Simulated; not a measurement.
An input:

Input:
```yaml
crystal:
  lattice:
    - [-3.5912804616, 3.5912804616, 2.0908287235]
    - [3.5912804616, -3.5912804616, 2.0908287235]
    - [3.5912804616, 3.5912804616, -2.0908287235]
  atoms:
    - { symbol: Be, position: [0.2892645289, 0.5, 0.7892645289] }
    - { symbol: Be, position: [0.7107354711, 0.5, 0.2107354711] }
    - { symbol: Be, position: [0.5, 0.7107354711, 0.2107354711] }
    - { symbol: Be, position: [0.5, 0.2892645289, 0.7892645289] }
    - { symbol: Be, position: [0.0, 0.6497124324, 0.6497124324] }
    - { symbol: Be, position: [0.0, 0.3502875676, 0.3502875676] }
    - { symbol: Be, position: [0.6497124324, 0.0, 0.6497124324] }
    - { symbol: Be, position: [0.3502875676, 0.0, 0.3502875676] }
    - { symbol: Be, position: [0.0, 0.5, 0.0] }
    - { symbol: Be, position: [0.5, 0.5, 0.5] }
    - { symbol: Be, position: [0.5, 0.0, 0.0] }
    - { symbol: Be, position: [0.0, 0.0, 0.5] }
    - { symbol: Mo, position: [0.0, 0.0, 0.0] }
kpoints:
  mp_grid: { grid: [11, 11, 11] }
  band_path:
    path:
      - [[0.0, 0.0, 0.0], [0.0, 0.0, 0.5], [-0.5, 0.5, 0.5], [0.0, 0.0, 0.0], [0.3347380135, 0.3347380135, -0.3347380135]]  # Γ-X-M-Γ-Z
      - [[-0.3347380135, 0.6652619865, 0.3347380135], [-0.5, 0.5, 0.5]]  # Z_0-M
      - [[0.0, 0.0, 0.5], [0.25, 0.25, 0.25], [0.0, 0.5, 0.0], [0.0, 0.0, 0.0]]  # X-P-N-Γ
    npoints: 8
basis: { xc_grid: 2 }
hamiltonian:
  xc: pbesol
  pseudopotentials: { kind: paw }
scf:
  n_extra_bands: 26
  convergence: { dr2_threshold: 0.0000000001 }
  occupations: { method: gaussian, width: 0.1 }
checkpoint: { write: metal.run }
output:
  forces: true
  stress: true
  eigenvalues: true
  cutoff_correction: 700 eV
  dos:
    e_range: [-15.0, 12.0]
    de: 0.05
    nscf_kmesh: { grid: [17, 17, 17] }
    projected: { site_lists: { cell: [Be, Mo] } }
```

Task: How many symmetry operations and irreducible k-points will the run report?

Result: 16 operations, 126 of 1331 k-points.

Task: With a cutoff of 420 eV, how many plane waves at Γ?

Result: 2095.

It took around 120 core-seconds (rough) on shared server cores.

Space group I4/mmm. The start of the workflow was built by putting Be and Mo on the sites of the Be12V (ThMn12) structure type. Whether it is the stable phase at ambient conditions was not checked. The cell was relaxed with PBEsol under the symmetry of its start; of distortions, only those at the zone centre were tested. The run is not spin-polarised.

Potentials: the later of the program's two PAW sets.

The program is a plane-wave DFT code.
